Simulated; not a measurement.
AlN (zinc blende, F-43m) at seven volumes, LDA in a plane-wave PAW code, scaled uniformly. One row is withheld.

```csv
V (Å³/atom),P (GPa)
9.313,23.77
9.620,14.65
9.927,?
10.234,-0.02
10.541,-5.88
10.848,-10.95
11.155,-15.33
```

Problem. Fit the shown pressures and predict the withheld one.

Solution. Third-order Birch–Murnaghan: P = (3/2)B₀(x^(7/2) − x^(5/2))[1 + (3/4)(B′ − 4)(x − 1)] with x = (V₀/V)^(2/3). Least squares on the six rows gives V₀ = 10.233 Å³/atom, B₀ = 210.2 GPa, B′ = 3.88. At V = 9.927, x = 1.0204 and P = 6.77 GPa. The run itself gave 6.78 GPa.

The LDA relaxation kept the symmetry of its start.

Potentials: the earlier of the program's two PAW sets. The files were generated under PBE; for other functionals the program regenerates the frozen cores, and for LDA and PBEsol the local potential too.
